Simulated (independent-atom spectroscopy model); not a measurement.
Simulated ion backscattering from a thin film (Rutherford cross sections with L'Ecuyer screening, mean atomic weights, no energy loss or resonances); ideal resolution, and atoms about as light as the ion give no peak. Conditions: 2 MeV ⁴He ions, scattering angle 170°.

Question: Which composition gives this spectrum?

| energy (keV) | relative intensity |
| --- | --- |
| 1635 | 38.8 |
| 1816 | 100.0 |

In this model the signal per atom, relative to the largest, is 0.259 for the peak at 1635, 1.00 for the peak at 1816.

A. Ho₂Se
B. HoSe₂
C. Ho₂Se₃
D. HoSe

Answer: C. Assignments: 1635 Se, 1816 Ho. Intensity over signal per atom gives Se 38.8/0.259 ≈ 150, Ho 100.0/1.00 ≈ 100, in the ratio 3 : 2.
